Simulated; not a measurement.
**La2SiF: balancing the decomposition**

The calculation used DFT PBE, scalar-relativistic, plane waves, PAW. Settings: cutoff 420 eV, Γ-centred meshes spaced at most about 0.3 Å⁻¹, and about 0.25 Å⁻¹ or finer for metals (2π included), Gaussian smearing. No spin polarisation.

Energies over the elements count from the elements' standard structures at the same level (F₂ as a molecule), with no fitted energy shifts.

All energies are static (0 K, no zero-point motion).

A trial structure of La2SiF (reached from: SrAgO2 type (I4/mcm); relaxed: space group I4/mcm (No. 140), a = 8.506 Å, c = 5.467 Å) has a formation energy of -1.218 eV/atom. At its composition the lowest mixture among the elements and 7 reference phases computed alike (others may be missing) consists of these:

```json
{"phase": "LaF3 (P-3c1)", "source": "Materials Project", "ΔE_f (eV/atom)": "-4.139"}
{"phase": "La5Si3 (I4/mcm)", "source": "Materials Project", "ΔE_f (eV/atom)": "-0.602"}
```

**Question.** Write the balanced decomposition and find its energy per atom, per formula unit and per mole of formula units.

**Answer.** Balancing La, Si and F gives 3 La2SiF → LaF3 + La5Si3. The left side holds 12 atoms, and the products take 4/12 (LaF3) and 8/12 (La5Si3) of them. The mixture therefore lies at 4/12 × (-4.139) + 8/12 × (-0.602) = -1.781 eV/atom. The reaction energy is -1.781 − (-1.218) = -0.563 eV/atom. Times 4 atoms that is -2.252 eV per La2SiF, and times 96.485 it is -217 kJ per mole of La2SiF. Decomposition is downhill, so the trial structure is unstable against this mixture.
